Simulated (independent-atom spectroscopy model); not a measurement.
Microprobe k-ratios of LiMgAlH₆

Material: LiMgAlH₆, density 1.321 g/cm³ (from a DFT-relaxed cell). Simulated microprobe data: single-scattering Monte Carlo (8000 tracks, Dirac elastic cross sections, Joy-Luo stopping), k-ratios against notional pure-element standards, absorption on the way out, no fluorescence or Coster-Kronig feeding. H to Be give no line.

Beam 10 keV at normal incidence, take-off angle 40°.

| line | mass share (%) | k-ratio | k / mass fraction | escaping fraction | mean depth (nm) |
| --- | --- | --- | --- | --- | --- |
| Mg Kα | 37.8 | 0.330 | 0.87 | 0.94 | 630 |
| Al Kα | 42.0 | 0.294 | 0.70 | 0.81 | 620 |

Run: 0.37 s of CPU time on 1 thread of Intel(R) Xeon(R) Processor @ 2.60GHz (shared host), peak memory 0.87 GiB. The time includes the standards where they had not yet been cached.
